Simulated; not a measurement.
input.yaml:

```yaml
crystal:
  lattice:
    - [1.9130892005, -5.735549169, 0.0]
    - [1.9130892005, 5.735549169, 0.0]
    - [0.0, 0.0, 3.9214237011]
  atoms:
    - { symbol: Th, position: [0.863290733, 0.136709267, 0.25] }
    - { symbol: Th, position: [0.1323504865, 0.8676495135, 0.75] }
    - { symbol: Ru, position: [0.5935127629, 0.4064872371, 0.25] }
    - { symbol: Ru, position: [0.4064872371, 0.5935127629, 0.75] }
basis:
  ecutwfc: 420
  ecutrho_ratio: 4
kpoints:
  mp_grid: { grid: [8, 8, 8] }
hamiltonian:
  xc: pbesol
scf:
  occupations: { method: gaussian, width: 0.05 }
output:
  forces: true
  stress: true
  eigenvalues: true
```

The cell came from substitution into a structure type; no database entry of this phase was matched, which doesn't show that none exists.

**Question.** What will the run give?

**Answer.** Pressure 0.3 GPa, gap on the mesh zero (metallic), largest force component 0.400 eV/Å (PBEsol, scalar-relativistic).

What the program printed, in part:

```
Pseudopotentials: kind: paw
Pseudopotential: Th, paw, valence charge 12, recommended cutoff 420 eV (normal), Th.paw
Pseudopotential: Ru, paw, valence charge 16, recommended cutoff 420 eV (normal), Ru.paw
Crystal: 4 atoms, lattice volume = 86.057 Å³
Basis set: ecut = 420 eV, 1665 PW (Γ), exchange–correlation on 90×90×54 points (8 copies of the dense FFT grid, shifted against one another)
Bands: 34, of which v1, the nominal top of the filled ones, is band 28 counted from 1 (27 counted from 0)
Symmetry: 4 space group operations
Space group: Amm2 (ITA 38), of the structure as read, at distance tolerance 4.4e-5 Å
k-points: 105 of 512 (time reversal used)
Initial density: superposition of atomic densities (neutral atoms: chi_scale 0, normalization atom), corrected by the library's trained network
Initial wavefunctions: pseudopotential atomic-orbital guess
Functional: x = pbesol(κ = 0.804, μ = 0.12346), c = pbesol(β = 0.046)
```

SCF trace (energy estimate counted from the last row):
```tsv
iteration	ΔE (eV)	density residual (eV)
1	-0.020	1.53e-1
2	-9.6e-04	9.65e-3
3	-4.0e-05	1.11e-3
4	-2.0e-06	5.00e-5
5	0.000	2.77e-6
6	0.000	1.39e-7
7	0.000	2.12e-8
```

```
SCF 1 converged in 7 iterations: F = -37747.165814 eV  dr2 = 2.12e-8
SCF converged after 7 iterations
Free energy (F): -37747.165814 eV
E sigma→0 (E₀):  -37747.164701 eV
Entropy (-TS):   -0.002226 eV (-0.556 meV/atom)
Fermi energy:    18.695378 eV
--- Forces (eV/Å), atoms counted from 1 ---
  atom   1  Th     0.00000000     0.21581153     0.00000000
  atom   2  Th     0.00000000    -0.39984545     0.00000000
  atom   3  Ru     0.00000000     0.11702402     0.00000000
  atom   4  Ru     0.00000000     0.06697882     0.00000000
--- Stress (GPa, compression-positive) ---
        0.167540       0.000000       0.000000
        0.000000       0.594198       0.000000
        0.000000       0.000000       0.272575
  P = ⅓ Tr σ = 0.3448 GPa (3.448 kbar)
```

It took about 15 core-seconds on a shared host.

For elements this heavy, spin–orbit coupling would shift levels and gaps; it isn't included here.
